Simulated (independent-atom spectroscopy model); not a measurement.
Angle-resolved photoemission from 2 nm W on SrTiO₃

Calculated: angle-resolved photoelectron peak ratio of a uniform film on a substrate, with effective attenuation lengths from TPP-2M inelastic mean free paths (nominal band gaps) corrected for elastic scattering by the single-scattering albedo, Dirac-Hartree-Slater cross sections, magic-angle geometry in the dipole approximation. Angles are from the surface normal. Film W (17.51 g/cm³) on SrTiO₃ (5.12 g/cm³), photon energy 1486.7 eV, peaks W 4d5/2 (film) and O 1s (substrate).

Attenuation lengths: 1.35 nm for the film peak in the film, 1.10 nm for the substrate peak in the film and 1.58 nm in the substrate.

The ratio is R = R∞·[1 − exp(−d/(L_f cos θ))]/exp(−d/(L_s cos θ)), with L_f and L_s the first two lengths and R∞ = 3.203 the ratio of the bulk signals, which holds the third.

```csv
emission angle (°),film/substrate ratio
0,15.3
10,15.8
20,17.6
30,21.4
40,29.4
45,36.8
50,48.8
55,70.6
```
